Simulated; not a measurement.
A structure of BaTiO3 relaxed with PBEsol (plane waves to 420 eV, PAW, scalar-relativistic); single points at other levels follow on the same geometry (PAW; PBEsol+SOC at 420 eV on a 8×8×8 k-mesh; spin-orbit coupling only where +SOC is written). Space group Pm-3m (No. 221).

```
BaTiO3
1.0
    3.97023     0.00000     0.00000
    0.00000     3.97023     0.00000
    0.00000     0.00000     3.97023
Ba Ti O
1 1 3
Direct
  0.50000   0.50000   0.50000
  0.00000   0.00000   0.00000
  0.00000   0.50000   0.00000
  0.00000   0.00000   0.50000
  0.50000   0.00000   0.00000
```

```
level       gap (eV)      kind  conduction minimum
----------  --------  --------  ------------------
PBEsol          1.82  indirect                   Γ
PBEsol+SOC         ?         ?                   ?
```

Task: What belongs in the gaps?

Result: 
- PBEsol+SOC, gap (eV): 1.80
- PBEsol+SOC, kind: indirect
- PBEsol+SOC, conduction minimum: Γ

The shift from spin-orbit coupling is approximate. No spin polarisation in the result.

The run could not lower the symmetry of its start; a shaken copy of this end point relaxes with PBEsol to R3m (No. 160), 4 meV/atom lower.

This is a high-temperature form of BaTiO3; at low temperature it distorts.
